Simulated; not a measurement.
Given:

CaSi₃Pt:
```yaml
crystal:
  lattice:
    - [-2.12876, 2.12876, 4.93661]
    - [2.12876, -2.12876, 4.93661]
    - [2.12876, 2.12876, -4.93661]
  atoms:
    - { symbol: Ca, position: [0.00214, 0.00214, 0.00000] }
    - { symbol: Si, position: [0.40185, 0.40185, 0.00000] }
    - { symbol: Si, position: [0.26170, 0.76170, 0.50000] }
    - { symbol: Si, position: [0.76170, 0.26170, 0.50000] }
    - { symbol: Pt, position: [0.64403, 0.64403, 0.00000] }
```

This is the PBE-relaxed structure.

Task: All from DFT-PBE with PAW potentials, unless another level is named. Estimate the bulk modulus (Birch–Murnaghan fit).

Result: 102 GPa.

Task: Next, the highest zone-centre frequency?

Result: 381 cm⁻¹.

Space group I4mm. The workflow started from a Materials Project entry (that database holds measured and hypothetical structures alike); the Crystallography Open Database copy checked does not list it. Its standing as an ambient phase is unchecked. Symmetry was held in the PBE relaxation; of distortions, only those at the zone centre were tested. The run is not spin-polarised. As this level gives no gap, phonon frequencies hold no LO–TO term and depend on the k-mesh and smearing (Fermi–Dirac, 0.1 eV here). Scalar-relativistic: spin–orbit coupling is off unless named, which matters more the heavier the elements.

Potentials: the later of the program's two PAW sets.
